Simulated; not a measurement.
With DFT-r²SCAN with PAW potentials, Ti$_{3}$AlC in the anti-perovskite structure (Pm-3m) relaxes to a = 4.167 Å. Al has 12 nearest neighbours from 2.95 Å (cuboctahedral); C has 6 nearest neighbours from 2.08 Å (octahedral). Against the elements it lies at -0.67 eV/atom, with no fitted shifts.

Electronic character: metallic (no gap).

The workflow started from a Materials Project entry (that database holds measured and hypothetical structures alike); the Crystallography Open Database copy checked does not list it. Whether it is the stable phase at ambient conditions was not checked. The r²SCAN relaxation kept the symmetry of its start; whether a distortion lowers the energy is not shown. The run is not spin-polarised. The references are the lowest solids computed at this level, not always the standard phases.

Potentials: the later of the program's two PAW sets.
